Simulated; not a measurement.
RbAu (CsCl type, Pm-3m), DFT-PBE with PAW potentials. The conduction-band minimum lies at X, with 3 equivalent valleys. Second derivatives d²E/dk² of the lowest band at one valley (eV·Å²), along Cartesian directions:

```
direction  d²E/dk²
---------  -------
[100]        14.53
[010]        14.53
[001]        57.68
[110]        14.53
[101]        36.13
[011]        36.13
```

**Question.** Find the principal effective masses, the density-of-states mass and the conductivity mass.

**Answer.** Off-diagonal terms follow from H_xy = H[110] − (H_xx + H_yy)/2, and m*/mₑ = 7.620 eV·Å² over each eigenvalue: 0.13, 0.52, 0.52. One valley's DOS mass (m₁m₂m₃)^(1/3) = 0.33, conductivity mass 3/(Σ 1/mᵢ) = 0.26 mₑ.

**Question.** What effective density of states Nc follows at 300 K for parabolic valleys?

**Answer.** Nc = 2.509e19 × 3 × (0.33)^(3/2) ≈ 1.4e19 cm⁻³.

The workflow started from an entry of the Crystallography Open Database (COD, 293 K). Its standing as an ambient phase is unchecked. The cell was relaxed with PBE under the symmetry of its start; whether a distortion lowers the energy is not shown. Scalar-relativistic: spin–orbit coupling is off unless named, which matters more the heavier the elements.

Potentials: the later of the program's two PAW sets.

Edges and masses are those of Kohn–Sham bands, whose gap is no quasiparticle gap.
